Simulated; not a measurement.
A starting guess for Mg:

```xyz
2
Lattice="3.2093 0.0000 0.0000 -1.6046 2.7793 0.0000 0.0000 0.0000 5.2106" Properties=species:S:1:pos:R:3 pbc="T T T"
Mg     0.0000     1.8529     1.3027
Mg     1.6046     0.9264     3.9080
```

What pressure does DFT-PBE+D3(BJ) with PAW potentials find here?

-2.4 GPa.

Cell and atoms are relaxed under the start's symmetry. What changes?

The volume shrinks by 6.6 % and the energy changes by -13 meV/atom; space group P6_3/mmc. Structure at the end of this first relaxation, on a coarse k-mesh:
```xyz
2
Lattice="3.1522 0.0000 0.0000 -1.5761 2.7299 0.0000 0.0000 0.0000 5.0418" Properties=species:S:1:pos:R:3 pbc="T T T"
Mg     0.0000     1.8199     1.2605
Mg     1.5761     0.9100     3.7814
```

Symmetry was held in the PBE+D3(BJ) relaxation. The pairwise dispersion correction was not fitted to metals.

Potentials: the earlier of the program's two PAW sets.
